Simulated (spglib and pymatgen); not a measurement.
Simulated powder pattern, Cu Kα, λ = 1.54184 Å (kinematic, ideal powder, no thermal factors, no anomalous dispersion; the 14 strongest lines at most, above 1 %, up to 2θ = 90°):

| 2θ (°) | I/Imax (%) |
|---|---|
| 27.28 | 17 |
| 27.58 | 46 |
| 28.51 | 87 |
| 28.65 | 83 |
| 29.14 | 21 |
| 30.68 | 69 |
| 33.61 | 13 |
| 44.11 | 13 |
| 47.18 | 33 |
| 47.78 | 100 |
| 52.04 | 49 |
| 56.67 | 67 |
| 73.31 | 17 |
| 89.08 | 16 |

To which candidate does the pattern belong?
(A) ZnS, R3m, hexagonal axes (No. 160), a = b = 3.8079 Å, c = 46.7118 Å, α = β = 90.00°, γ = 120.00°
(B) ZnS, R3m, hexagonal axes (No. 160), a = b = 3.8061 Å, c = 28.0558 Å, α = β = 90.00°, γ = 120.00°
(C) ZnS, P3m1 (No. 156), a = b = 3.8073 Å, c = 49.8454 Å, α = β = 90.00°, γ = 120.00°
(D) ZnS, R3m, hexagonal axes (No. 160), a = b = 3.8080 Å, c = 37.3729 Å, α = β = 90.00°, γ = 120.00°

C, ZnS, P3m1 (No. 156), a = b = 3.8073 Å, c = 49.8454 Å, α = β = 90.00°, γ = 120.00°

Other candidates: ZnS, DFT-relaxed, Materials Project mp-555763; ZnS, DFT-relaxed, Materials Project mp-555410; ZnS, DFT-relaxed, Materials Project mp-13456.

Structure: Materials Project mp-556775, relaxed with DFT. Worked out with spglib and pymatgen to 0.01 Å.
